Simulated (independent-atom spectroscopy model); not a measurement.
**CsHS: calculated X-ray and electron spectroscopy data**

Density 3.485 g/cm³ (from a DFT-relaxed cell); formula mass 166 g/mol; mass fractions Cs 80.1 %, H 0.6 %, S 19.3 %.

**Microprobe k-ratios.** Simulated microprobe data: single-scattering Monte Carlo (8000 tracks, Dirac elastic cross sections, Joy-Luo stopping), k-ratios against notional pure-element standards, absorption on the way out, no fluorescence or Coster-Kronig feeding. H to Be give no line.

Beam 10 keV at normal incidence, take-off angle 52.5°.

```
 line  mass share (%)  k-ratio  k / mass fraction  escaping fraction  mean depth (nm)
Cs Lα            80.1    0.725               0.91               0.97              190
 S Kα            19.3    0.220               1.14               0.88              240
```

**Electron backscattering and penetration.** Monte Carlo simulation with 6000 electron tracks, free-atom Dirac elastic cross sections and the Joy-Luo stopping power; no straggling, secondaries or channelling.

Beam tilt 30° from the normal.

```csv
beam (keV),backscatter coefficient,mean exit energy / beam energy,depth holding 99 % of tracks (nm),median deposition depth (nm),radius holding 90 % of exits (nm)
7,0.41,0.73,500,140,270
15,0.41,0.74,1600,470,910
50,0.44,0.76,12000,3400,6500
```

Timing: of two timed runs behind this (inputs of 12 atoms), the shorter took 0.47 s of wall time and the longer 3.1 s, on one thread of Intel Xeon at 2.6 GHz (Ice Lake). The hosts were shared, so the times are rough.
